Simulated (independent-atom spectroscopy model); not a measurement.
Calculated: angle-resolved photoelectron peak ratio of a uniform film on a substrate, with effective attenuation lengths from TPP-2M inelastic mean free paths (nominal band gaps) corrected for elastic scattering by the single-scattering albedo, Dirac-Hartree-Slater cross sections, magic-angle geometry in the dipole approximation. Angles are from the surface normal. Film ZrN (6.91 g/cm³) on Si (2.33 g/cm³), photon energy 1486.7 eV, peaks Zr 3p3/2 (film) and Si 2s (substrate).

Attenuation lengths: 1.66 nm for the film peak in the film, 1.88 nm for the substrate peak in the film and 2.75 nm in the substrate.

Q: The model is R = R∞·[1 − exp(−d/(L_f cos θ))]/exp(−d/(L_s cos θ)), with L_f and L_s the lengths of the film and substrate peaks in the film, and R∞ = 2.576 the ratio of the two bulk signals. How thick is the film?

```
emission angle (°)  film/substrate ratio
                 0                  4.44
                10                  4.54
                20                  4.88
                30                  5.55
                40                  6.80
                45                  7.81
                50                  9.30
                55                  11.6
```

A: d = 1.8 nm. At normal emission 1 − exp(−d/L_f) = 0.661 and exp(−d/L_s) = 0.384, which gives R ≈ 4.44.
